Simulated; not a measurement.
Input:

Input:
```yaml
crystal:
  lattice:
    - [10.6033086863, 0.0, 0.0]
    - [0.0, 3.7558509952, 0.0]
    - [0.0, 0.0, 3.7547732787]
  atoms:
    - { symbol: La, position: [0.1247393309, 0.25, 0.2587287135] }
    - { symbol: La, position: [0.3752606691, 0.75, 0.7587287135] }
    - { symbol: La, position: [0.8752606691, 0.75, 0.7412712865] }
    - { symbol: La, position: [0.6247393309, 0.25, 0.2412712865] }
    - { symbol: N, position: [0.8762961359, 0.25, 0.2701615966] }
    - { symbol: N, position: [0.6237038641, 0.75, 0.7701615966] }
    - { symbol: N, position: [0.1237038641, 0.75, 0.7298384034] }
    - { symbol: N, position: [0.3762961359, 0.25, 0.2298384034] }
kpoints:
  mp_grid: { grid: [3, 7, 7] }
hamiltonian:
  xc: r2scan
  pseudopotentials: { paw: { folder: ./paw }, kind: paw }
scf:
  occupations: { method: gaussian, width: 0.01 }
relax:
  f_tol: 0.002
  max_steps: 60
  cell: { stress_tol: 0.015 }
output: { eigenvalues: true }
```

Output (shortened):

```
Pseudopotential: La, paw, valence charge 11
Pseudopotential: N, paw, valence charge 5
Functional definition: r2SCAN
Crystal: 8 atoms, lattice volume = 149.532 Å³
Basis set: ecut = 500 eV, 3791 PW (Γ), exchange–correlation on 320×120×120 points (64 copies of the dense FFT grid, shifted against one another)
Bands: 40, of which v1, the nominal top of the filled ones, is band 32 counted from 1 (31 counted from 0)
Symmetry: 8 space group operations
Space group: Pnma (ITA 62), of the structure as read, at distance tolerance 5.3e-5 Å
k-points: 32 of 147
SCF 1 converged in 8 iterations: F = -26610.890916 eV  dr2 = 2.38e-8
relax step   1: F+E_penalty+E_count = -26610.89091577 eV  Δ(F+E_penalty+E_count) = +0.000e0 eV  max|allowed force component| = 3.345e-3 eV/Å  Δτ_max = 0.0000 Å  P = -0.007 GPa  Ω = 149.532 Å³  (8 SCF iters, dr2 threshold 1.00e-7 eV, accepted)
Crystal: 8 atoms, lattice volume = 149.484 Å³
SCF 2 converged in 6 iterations: F = -26610.890838 eV  dr2 = 3.51e-10
relax step   2: F+E_penalty+E_count = -26610.89083791 eV  Δ(F+E_penalty+E_count) = +7.785e-5 eV  max|allowed force component| = 2.907e-2 eV/Å  Δτ_max = 0.0022 Å  P = +0.022 GPa  Ω = 149.484 Å³  energy of the carried Pulay correction = +9.974e-6 eV  (6 SCF …
Crystal: 8 atoms, lattice volume = 149.518 Å³
SCF 3 converged in 8 iterations: F = -26610.890935 eV  dr2 = 7.19e-13
relax step   3: F+E_penalty+E_count = -26610.89093534 eV  Δ(F+E_penalty+E_count) = -1.958e-5 eV  max|allowed force component| = 2.643e-3 eV/Å  Δτ_max = 0.0011 Å  P = +0.003 GPa  Ω = 149.518 Å³  energy of the carried Pulay correction = +2.971e-6 eV  (8 SCF iters, accepted)
Crystal: 8 atoms, lattice volume = 149.520 Å³
SCF 4 converged in 7 iterations: F = -26610.890956 eV  dr2 = 5.55e-11
relax step   4: F+E_penalty+E_count = -26610.89095629 eV  Δ(F+E_penalty+E_count) = -2.095e-5 eV  max|allowed force component| = 1.567e-3 eV/Å  Δτ_max = 0.0024 Å  P = -0.010 GPa  Ω = 149.520 Å³  energy of the carried Pulay correction = +2.475e-6 eV  (7 SCF …
Crystal: 8 atoms, lattice volume = 149.476 Å³
SCF 5 converged in 7 iterations: F = -26610.890974 eV  dr2 = 4.00e-11
relax step   5: F+E_penalty+E_count = -26610.89097386 eV  Δ(F+E_penalty+E_count) = -1.757e-5 eV  max|allowed force component| = 1.355e-3 eV/Å  Δτ_max = 0.0021 Å  P = +0.023 GPa  Ω = 149.476 Å³  energy of the carried Pulay correction = +1.164e-5 eV  (7 SCF …
Crystal: 8 atoms, lattice volume = 149.523 Å³
SCF 6 converged in 6 iterations: F = -26610.890971 eV  dr2 = 1.02e-9
relax step   6: F+E_penalty+E_count = -26610.89097052 eV  Δ(F+E_penalty+E_count) = +3.341e-6 eV  max|allowed force component| = 9.935e-4 eV/Å  Δτ_max = 0.0028 Å  P = -0.010 GPa  Ω = 149.523 Å³  energy of the carried Pulay correction = +1.920e-6 eV  (6 SCF …
Crystal: 8 atoms, lattice volume = 149.523 Å³
SCF 7 converged in 5 iterations: F = -26610.890972 eV  dr2 = 3.97e-12
relax step   7: F+E_penalty+E_count = -26610.89097200 eV  Δ(F+E_penalty+E_count) = -1.480e-6 eV  max|allowed force component| = 1.005e-3 eV/Å  Δτ_max = 0.0000 Å  P = -0.010 GPa  Ω = 149.523 Å³  stress off target by 1.18e-2 GPa  SCF on the basis re-selected at …
SCF converged after 5 iterations
Stability not checked: this state was not tested for a lower state beside it, because too few of the mixer's solves of this state at the end of the SCF gave a …
Free energy (F): -26610.890972 eV
Harris-Foulkes:  -26610.890972 eV  (|F-HF|=1.82e-11)
Internal energy: -26610.890972 eV  (E = F + TS)
E sigma→0 (E₀):  -26610.890972 eV
Fermi energy:    11.693379 eV
--- Per-component energies (eV) ---
  E_band       = -22.806917
  E_kinetic    = 1251.641156
  E_local      = -1563.217664  (includes V_loc(G=0)·N_el)
  E_nonlocal   = 483.663057
  E_hartree    = 545.920450
  E_xc         = -777.910318
  E_vxc        = -965.437713  (∫ρ·V_xc dr)
  E_paw        = -22271.501537  (= ΣΔE_a)
  E_vpaw       = -372.248634  (= ΣTr[D̂ρ^β])
  E_aug_tail   = 0.000007  (compensation charges beyond the density's cutoff)
  E_vtau       = 50.952014  (kinetic-family band-sum trace: ∫τ·v_τ [+ j·A + Jᵃ·Aᵃ] dr)
  E_ewald      = -4279.640756
  E_core_change = 0.154633  (= ΣΔE_core)
  E_smearing   =  0.000000  (= −TS)
  E_closure    =  0.000000  (closes the sum)
  Σ components = -26610.890972   (vs F -26610.890972, Δ=0.00e0)
--- Forces (eV/Å), atoms counted from 1 ---
  atom   1  La    -0.00051296     0.00000000    -0.00100527
  atom   2  La     0.00051296     0.00000000    -0.00100527
  atom   3  La     0.00051296     0.00000000     0.00100527
  atom   4  La    -0.00051296     0.00000000     0.00100527
  atom   5  N     -0.00052975     0.00000000     0.00012392
  atom   6  N      0.00052975     0.00000000     0.00012392
  atom   7  N      0.00052975     0.00000000    -0.00012392
  atom   8  N     -0.00052975     0.00000000    -0.00012392
  max |Σ_I F_I| component: 2.44e-19 eV/Å
--- Stress (GPa, compression-positive) ---
       -0.011810       0.000000       0.000000
        0.000000      -0.008608       0.000000
        0.000000       0.000000      -0.010482
  P = ⅓ Tr σ = -0.0103 GPa (-0.103 kbar)
--- Band table (eV; the first three rows and the last of 32) ---
  k-point 0: bands = ["-20.7710", "-20.6201", "-20.6123", "-20.4594", "-4.8046", "-4.5901", "-4.5471", "-3.9455", "-3.9436", "-3.6969", "-3.6969", "-3.6765", "-3.6630", "-3.3845", "-3.3796", "-3.3744", "-1.3506", "-1.1463", "-0.3598", "-0.3101", "9.4933", …
  k-point 1: bands = ["-20.7415", "-20.6042", "-20.5970", "-20.4593", "-4.8357", "-4.8129", "-4.7249", "-4.2912", "-3.8923", "-3.8536", "-3.6462", "-3.6434", "-3.6336", "-3.6158", "-3.4315", "-3.3776", "-0.9989", "-0.7379", "-0.1252", "-0.0794", "9.3761", …
  k-point 2: bands = ["-20.6657", "-20.5681", "-20.5623", "-20.4677", "-5.3090", "-5.3002", "-4.8395", "-4.5756", "-4.4940", "-3.7545", "-3.6318", "-3.5768", "-3.5665", "-3.5550", "-3.5454", "-3.3895", "-0.3578", "-0.1044", "0.3457", "0.3793", "8.9765", …
  k-point 31: bands = ["-20.4746", "-20.4703", "-20.4617", "-20.4598", "-4.8575", "-4.8283", "-4.7400", "-4.6084", "-4.5810", "-4.3452", "-4.1606", "-4.1114", "-3.9904", "-3.9676", "-3.9067", "-3.8726", "-0.9494", "-0.9286", "-0.4970", "-0.4958", "9.8885", …
--- Relaxed structure (6 steps of the walk, 5 accepted, 1 SCFs on fresh bases) ---
  F+E_penalty+E_count = -26610.89097200 eV   max|allowed force component| = 1.005e-3 eV/Å   (the final SCF, on the basis selected at the relaxed cell)
  cell:  # Å, volume = 149.5226 Å³
    - [10.606346998206446, 0.0, 0.0]
    - [0.0, 3.7554220689629707, 0.0]
    - [0.0, 0.0, 3.753895934515582]
  atoms:
    - { symbol: La, position: [0.12455156614327213, 0.25000000000000006, 0.25869132931938216] }
    - { symbol: La, position: [0.3754484338567279, 0.7500000000000002, 0.7586913293193823] }
    - { symbol: La, position: [0.8754484338567279, 0.7500000000000002, 0.7413086706806181] }
    - { symbol: La, position: [0.6245515661432722, 0.25000000000000006, 0.24130867068061798] }
    - { symbol: N, position: [0.8769699217012958, 0.25000000000000006, 0.2698224538320964] }
    - { symbol: N, position: [0.6230300782987044, 0.7500000000000002, 0.7698224538320967] }
    - { symbol: N, position: [0.1230300782987044, 0.7500000000000002, 0.7301775461679038] }
    - { symbol: N, position: [0.3769699217012957, 0.25000000000000006, 0.23017754616790373] }
```

Cost: roughly 7 core-minutes on shared cores.

The start of the workflow was typed in or built on a structure type; neither database checked (COD, Materials Project) lists it. COD files the formula under space group No. 225. Its standing as an ambient phase is unchecked. The cell was relaxed with r²SCAN under the symmetry of its start; its stability against distortions is not shown here. Spin–orbit coupling is left out wherever it is not named.

Potentials: the earlier of the program's two PAW sets. The files were generated under PBE; for other functionals the program regenerates the frozen cores, and for LDA and PBEsol the local potential too.

The program is a plane-wave DFT code.
